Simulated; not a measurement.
## CoPtO2: computed property card

CoPtO₂:
```xyz
4
Lattice="1.4103 0.8142 5.9333 -1.4103 0.8142 5.9333 0.0000 -1.6285 5.9333" Properties=species:S:1:pos:R:3 pbc="T T T"
Co     0.0000     0.0000     8.9000
Pt     0.0000     0.0000     0.0000
O      0.0000     0.0000    15.8001
O      0.0000     0.0000     1.9999
```

Space group R-3m (No. 166); conventional cell a = 2.8206 Å, b = 2.8206 Å, c = 17.8000 Å, α = 90.00°, β = 90.00°, γ = 120.00°.

Method: DFT-r²SCAN with PAW potentials. Structure relaxed to zero pressure with the same functional. Other levels are named where they apply.

**Cell and energy**

```
Property                                                       Value
-----------------------------------------------------  -------------
Volume per atom                                             10.22 Å³
Density                                                  11.62 g/cm³
Formation energy from the elements (no fitted shifts)  -1.05 eV/atom
```

**Electronic structure**

```
Property                                                                    Result
------------------------------------  --------------------------------------------
Electronic character                                             metallic (no gap)
Density of states at the Fermi level  0.09 states/eV per atom (mean over ±0.08 eV)
```

The cell was relaxed with r²SCAN under the symmetry of its start. No spin polarisation was allowed. No Hubbard U is applied. Without spin polarisation and U, an open-shell compound can come out a false metal. The references are the lowest solids computed at this level, not always the standard phases (solids in place of the gases). Scalar-relativistic: spin–orbit coupling is off unless named, which matters more the heavier the elements.

Potentials: the earlier of the program's two PAW sets.
